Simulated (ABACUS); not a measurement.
Input and output of a self-consistent single point for Ag (Fm-3m, 1 atom in the cell; from Materials Project mp-124, changed as shown) (ABACUS).

Method: PBE, PseudoDojo 0.5 standard norm-conserving PBE (tails mended) pseudopotentials (plane waves; ABACUS).

The change in words: volume scaled by 1.04. Reference geometry (Fm-3m):
```
CELL_PARAMETERS angstrom
      0.00000     2.02981     2.02981
      2.02981     0.00000     2.02981
      2.02981     2.02981     0.00000
ATOMIC_POSITIONS crystal
  Ag 0.00000 0.00000 0.00000
```

Reference input (self-consistent single point, DFT, PBE, plane waves, PseudoDojo 0.5 standard norm-conserving PBE (tails mended) pseudopotentials): KPT = Gamma 11 11 11 0 0 0; basis_type = pw; ecutwfc = 82 Ry; smearing_method = gaussian; smearing_sigma = 0.00734986 Ry; potentials = PseudoDojo 0.5 standard norm-conserving PBE (tails mended); symmetry = 1; symmetry_prec = 1e-05; ks_solver = dav; scf_nmax = 100; scf_thr = 1.0e-09 Ry; mixing_type = broyden. This run's input differs from it in these lines:

```diff
@@ -23,8 +23,8 @@
 LATTICE_CONSTANT
-5.424622
+5.496004
 
 LATTICE_VECTORS
-   0.0000000000    0.7071067578    0.7071067578
-   0.7071067578    0.0000000000    0.7071067578
-   0.7071067578    0.7071067578    0.0000000000
+   0.0000000000    0.7071067378    0.7071067378
+   0.7071067378    0.0000000000    0.7071067378
+   0.7071067378    0.7071067378    0.0000000000
```

Output (repeated stretches shortened):

```
 SELF-CONSISTENT
 -------------------------------------------
                                 init_chg = atomic

 PW ALGORITHM --------------- ION=   1  ELEC=   1--------------------------------
 Notice: Threshold on eigenvalues was too large.

 Density error is 0.0617402944583
                          Error Threshold = 0.000324369956951
 E_KohnSham     -310.0114422825      -4217.9220602404
 E_Fermi        1.2922514318         17.5819827214

 PW ALGORITHM --------------- ION=   1  ELEC=   2--------------------------------

 Density error is 0.0547861767278
                          Error Threshold = 0.000324948918201
   [... lines left out ...]

 Density error is 3.23389151423e-08
                          Error Threshold = 6.98861173518e-10
 E_KohnSham     -310.0381527882      -4218.2854753144
 E_Fermi        1.2675681487         17.2461494259

 PW ALGORITHM --------------- ION=   1  ELEC=   8--------------------------------

 Density error is 1.99571473031e-10
                          Error Threshold = 1.70204816539e-10
 E_KohnSham     -310.0381527931      -4218.2854753805
 E_KS(sigma->0) -310.0380726178      -4218.2843845397
 E_entropy(-TS) -0.0001603506        -0.0021816815
 E_Fermi        1.2675668531         17.2461317986
 charge density convergence is achieved
 final etot is -4218.2854754 eV
 EFERMI = 17.246131799 eV

 STATE ENERGY(eV) AND OCCUPATIONS    NSPIN == 1
   [... 17 lines left out ...]

 TOTAL-FORCE (eV/Angstrom)
                       Ag1         0.0000000000         0.0000000000         0.0000000000

 TOTAL-STRESS (KBAR)
        19.7438953961         0.0000000000         0.0000000000
         0.0000000000        19.7438953961        -0.0000000000
         0.0000000000        -0.0000000000        19.7438953961
 TOTAL-PRESSURE: 19.743895 KBAR

 --------------------------------------------
 !FINAL_ETOT_IS -4218.2854753804822394 eV
 --------------------------------------------
```

The run converged in 8 iterations. Against the reference run the free energy drops by 18.1 meV/atom and the pressure goes from 6.51 to 1.97 GPa.

The structure comes from a collection of computed structures, made at another level of theory; the collection holds predicted forms beside known ones. Its lattice was then scaled. No clean gap shows at this smearing width and mesh (spacing up to 0.24 Å⁻¹); the mesh is coarse for partly filled bands, so the values carry mesh errors.

Cost on one core: about 25 core-seconds (a rough figure).

“Tails mended”: in these copies of the files the far tail of each local potential was reset to the Coulomb form.
